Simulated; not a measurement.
GeI:
```
GeI
1.0
    4.19598     0.00000     0.00000
   -2.09799     3.63383     0.00000
    0.00000     0.00000    38.00000
Ge I
2 2
Direct
  0.33333   0.66667   0.49091
  0.66667   0.33333   0.50909
  0.33333   0.66667   0.42427
  0.66667   0.33333   0.57573
```
Free-standing layer in the xy plane with vacuum along z and no interaction between images.

Relaxed with r²SCAN+D4. Special points in fractions of this cell's reciprocal vectors: Γ (0.000, 0.000, 0.000); M (0.500, 0.000, 0.000); K (0.333, 0.333, 0.000).

List the band energies nearest the Fermi level at these points for r²SCAN+D4 in a plane-wave PAW code.

In eV from the Fermi level; about four levels below and three above (degenerate sets whole), none deeper than 8.9 eV; points with the same levels are listed once.

| k | below | above |
|---|---|---|
| Γ | -0.95 -0.95 -0.50 -0.02 -0.02 | 1.80 3.36 3.36 |
| M | -2.69 -2.62 -1.43 -0.72 | 0.87 2.79 3.02 |
| K | -2.57 -2.21 -2.21 -1.84 | 2.90 2.90 4.61 |

The pair at -0.02 eV at Γ is where the valence and conduction bands touch. It is half filled and lies just below the Fermi level only through smearing and the k-mesh, so without spin–orbit coupling the layer has no gap here; the coupling can split the pair.

Space group P-3m1 (capped honeycomb (chair)-type). The layer was typed in or built on a layer type; whether it exists free-standing was not checked. The r²SCAN+D4 relaxation kept the symmetry of its start; its stability against distortions is not shown here. Scalar-relativistic: spin–orbit coupling is off unless named, which matters more the heavier the elements.

Potentials: the later of the program's two PAW sets.
